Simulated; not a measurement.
Input:

SrZrO₃:
```cif
data_O3SrZr
_chemical_formula_sum 'Sr1 Zr1 O3'
_space_group_name_H-M_alt 'P 1'
_space_group_IT_number 1
_cell_length_a 4.09581
_cell_length_b 4.09581
_cell_length_c 4.09581
_cell_angle_alpha 90.000
_cell_angle_beta 90.000
_cell_angle_gamma 90.000
loop_
_space_group_symop_operation_xyz
  'x, y, z'
loop_
_atom_site_label
_atom_site_type_symbol
_atom_site_fract_x
_atom_site_fract_y
_atom_site_fract_z
_atom_site_occupancy
Sr1 Sr 0.50000 0.50000 0.50000 1
Zr1 Zr 0.00000 0.00000 0.00000 1
O1 O 0.00000 0.50000 0.00000 1
O2 O 0.50000 0.00000 0.00000 1
O3 O 0.00000 0.00000 0.50000 1
```

This is the LDA-relaxed structure.

**Question.** All from plane-wave PAW LDA, unless another level is named. Predict the electronic dielectric constant ε∞ (DFPT).

**Answer.** 4.62.

**Question.** Next, the Born charges (a third of the trace)?

**Answer.** Sr +2.57, Zr +5.99, O -2.85 e.

Space group Pm-3m (cubic perovskite). The workflow started from a Materials Project entry (that database holds measured and hypothetical structures alike); the Crystallography Open Database files this formula in space group No. 221, but the cells were not matched. Its standing as an ambient phase is unchecked. The LDA relaxation kept the symmetry of its start. At this level the phase is dynamically unstable (imaginary phonons). No spin polarisation was allowed. Scalar-relativistic: spin–orbit coupling is off unless named, which matters more the heavier the elements.

Potentials: the later of the program's two PAW sets.
